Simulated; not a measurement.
ZrAg:
```yaml
crystal:
  lattice:
    - [0.00000, 2.79219, 2.79219]
    - [2.79219, 0.00000, 2.79219]
    - [2.79219, 2.79219, 0.00000]
  atoms:
    - { symbol: Ag, position: [0.00000, 0.00000, 0.00000] }
    - { symbol: Zr, position: [0.50000, 0.50000, 0.50000] }
```

Relaxed with PBEsol. Special points in fractions of this cell's reciprocal vectors: Γ (0.000, 0.000, 0.000); X (0.500, 0.000, 0.500); U (0.625, 0.250, 0.625); K (0.375, 0.375, 0.750); L (0.500, 0.500, 0.500); W (0.500, 0.250, 0.750).

Q: List the band energies nearest the Fermi level at these points for PBEsol with spin–orbit coupling (plane waves, PAW).

A: In eV from the Fermi level; about four levels below and three above (degenerate sets whole), none deeper than 8.9 eV; points with the same levels are listed once.

```
k                                below                above
-  -----------------------------------  -------------------
Γ  -5.64 -5.64 -5.64 -5.64 -5.48 -5.48  1.41 1.41 1.41 1.41
X              -3.57 -3.57 -0.62 -0.62  0.58 0.58 2.54 2.54
U              -0.62 -0.62 -0.48 -0.48  1.01 1.01 2.26 2.26
L              -0.44 -0.44 -0.41 -0.41  2.04 2.04 2.09 2.09
W  -0.35 -0.35 -0.35 -0.35 -0.12 -0.12  2.57 2.57 3.49 3.49
```

Space group Fm-3m (rock salt). The start of the workflow was typed in or built on a structure type; neither database checked (COD, Materials Project) lists it. COD files the formula under space group No. 129, so this cell is another polymorph or a model. Its standing as an ambient phase is unchecked. The cell was relaxed with PBEsol under the symmetry of its start. At this level the phase is mechanically unstable. The run is not spin-polarised. Its formation energy is positive at this level, so the cell may be metastable or incomplete.

Potentials: the earlier of the program's two PAW sets. The files were generated under PBE; for other functionals the program regenerates the frozen cores, and for LDA and PBEsol the local potential too.
